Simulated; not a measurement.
With the unnamed program at the PBEsol level (PAW), VN in the cubic phase (P-43m; V on 4e, N on 4e) relaxes to a = 4.072 Å. V has 6 nearest neighbours from 2.01 Å (octahedral); N has 6 nearest neighbours from 2.01 Å (octahedral). Its formation energy from the elements is -1.18 eV/atom, with no fitted shifts.

Electronic character: metallic (no gap). The magnetic state found is non-magnetic (starting moments vanished).

The bulk modulus is 332 GPa. The relaxed-ion elastic constants in GPa are C11 = 456, C12 = 273, C44 = 134. The elastic constants imply a Debye temperature near 697 K. The highest mode at Γ lies at 18.17 THz.

The start of the workflow was typed in or built on a structure type; neither database checked (COD, Materials Project) lists it. It is not the phase usual at ambient conditions (space group No. 225). The cell was relaxed with PBEsol under the symmetry of its start; of distortions, only those at the zone centre were tested. The workflow began spin-polarised and lost its moments. As this level gives no gap, shear constants depend on the k-mesh and smearing (Fermi–Dirac, 0.1 eV here). As this level gives no gap, phonon frequencies hold no LO–TO term and depend on the k-mesh and smearing (Fermi–Dirac, 0.1 eV here). On the denser mesh and wider smearing of the elastic run this cell carries a stress of 0.4 GPa. The references are the lowest solids computed at this level, not always the standard phases (solids in place of the gases).

Potentials: the earlier of the program's two PAW sets. The files were generated under PBE; for other functionals the program regenerates the frozen cores, and for LDA and PBEsol the local potential too.
